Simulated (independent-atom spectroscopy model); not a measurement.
X-ray fluorescence of Ce₄Y₂O₁₁

Material: Ce₄Y₂O₁₁, density 6.237 g/cm³ (from a DFT-relaxed cell). Simulated primary fluorescence of a thick homogeneous sample (Sherman equation, xraylib cascade cross sections); no secondary enhancement or detector response. Only a fixed set of main lines is modelled (Kα, Kβ; from Sc Lℓ, Lη, Lα, Lβ1-4,6,15, Lγ1-3; from Gd Mα and Mβ, which are rough), and Siegbahn partners within 80 eV are merged at their weighted mean. Lines under 1 keV or 0.3 % are left out.

Conditions: 30 keV photons, incidence 90°, take-off 30° from the surface.

```csv
energy (keV),assignment,relative intensity,depth (μm)
4.838,"Ce Lα1,2",1.8,2.7
5.263,Ce Lβ1,1.4,3.4
5.276,Ce Lβ4,0.41,3.4
5.363,Ce Lβ3,0.66,3.6
5.613,"Ce Lβ2,15",0.43,4.0
14.933,"Y Kα1,2",100.0,15
16.734,"Y Kβ1,3",21.1,19
17.013,Y Kβ2,3.0,20
```

The depth is the 1/e sampling depth of each line in this geometry.

Question: How do the shares of the listed intensity compare with the atomic fractions?

Answer: Y: 96.3 % of the intensity, 11.8 % of the atoms; Ce: 3.7 % of the intensity, 23.5 % of the atoms. Excitation, fluorescence yield and absorption in the matrix differ from line to line. No peak is listed for O (not excited, outside the range or under the cut).
